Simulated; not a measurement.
SrMgF4 in space group Cmc2_1 (No. 36; Pearson symbol oS24) under volume change, plane-wave PAW r²SCAN, shape and atoms relaxed at each volume.

```json
[
 {"V (Å³/atom)": "12.098", "E − E(relaxed) (meV/atom)": "…", "P (GPa)": "…", "gap on the k-mesh (eV)": "…"},
 {"V (Å³/atom)": "12.496", "E − E(relaxed) (meV/atom)": "11.5", "P (GPa)": "4.84", "gap on the k-mesh (eV)": "8.11"},
 {"V (Å³/atom)": "12.895", "E − E(relaxed) (meV/atom)": "2.8", "P (GPa)": "2.26", "gap on the k-mesh (eV)": "7.94"},
 {"V (Å³/atom)": "13.294", "E − E(relaxed) (meV/atom)": "0.0", "P (GPa)": "0.00", "gap on the k-mesh (eV)": "7.76"},
 {"V (Å³/atom)": "13.693", "E − E(relaxed) (meV/atom)": "2.5", "P (GPa)": "-1.97", "gap on the k-mesh (eV)": "7.58"},
 {"V (Å³/atom)": "14.092", "E − E(relaxed) (meV/atom)": "9.6", "P (GPa)": "-3.66", "gap on the k-mesh (eV)": "7.41"},
 {"V (Å³/atom)": "14.490", "E − E(relaxed) (meV/atom)": "…", "P (GPa)": "…", "gap on the k-mesh (eV)": "…"}
]
```

Task: Complete the blanks.

Result: 
- 12.098, E − E(relaxed) (meV/atom): 27.2
- 12.098, P (GPa): 7.78
- 12.098, gap on the k-mesh (eV): 8.28
- 14.490, E − E(relaxed) (meV/atom): 20.6
- 14.490, P (GPa): -5.12
- 14.490, gap on the k-mesh (eV): 7.25

Task: What does a third-order Birch–Murnaghan fit give for V₀, B₀ and B′?

Result: V₀ = 13.29 Å³/atom, B₀ = 69.7 GPa, B′ = 3.6.

Task: How does the gap respond to pressure near equilibrium?

Result: dE_g/d ln V ≈ -5.8 eV, so dE_g/dP = −(dE_g/d ln V)/B₀ ≈ 83 meV/GPa (for the gap sampled on this mesh).

The first step of the workflow began from a Materials Project structure, measured or hypothetical; the Crystallography Open Database files this formula in space group No. 36, but the cells were not matched. Its standing as an ambient phase is unchecked. The r²SCAN relaxation kept the symmetry of its start; its stability against distortions is not shown here. Spin–orbit coupling is left out wherever it is not named.

Potentials: the earlier of the program's two PAW sets. The files were generated under PBE; for other functionals the program regenerates the frozen cores, and for LDA and PBEsol the local potential too.
